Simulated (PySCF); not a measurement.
**Data sheet of H6AgN2+ (SMILES [NH3]->[Ag+]<-[NH3])**

**Molecular properties.** Highest occupied level: -15.78 eV (HF/def2-TZVPD, PySCF) [1]. Highest occupied level: -11.02 eV (PBE/def2-TZVPD, PySCF) [2]. Highest occupied level: -11.17 eV (r2SCAN/def2-TZVPD, PySCF) [2]. Mean static polarisability: 34.7 bohr³ (HF/def2-TZVPD, PySCF) [1]. Mean static polarisability: 43.5 bohr³ (PBE/def2-TZVPD, PySCF) [2]. Mean static polarisability: 42.0 bohr³ (r2SCAN/def2-TZVPD, PySCF) [2]. Orbital gap: 13.20 eV (HF/def2-TZVPD, PySCF) [1]. Orbital gap: 4.92 eV (PBE/def2-TZVPD, PySCF) [2]. Orbital gap: 5.47 eV (r2SCAN/def2-TZVPD, PySCF) [2].

[1] gas phase, geometry PBE-D3(BJ)/def2-SVP. [2] gas phase, geometry B3LYP-D3(BJ)/def2-SVP.

Read each number with its level of theory.
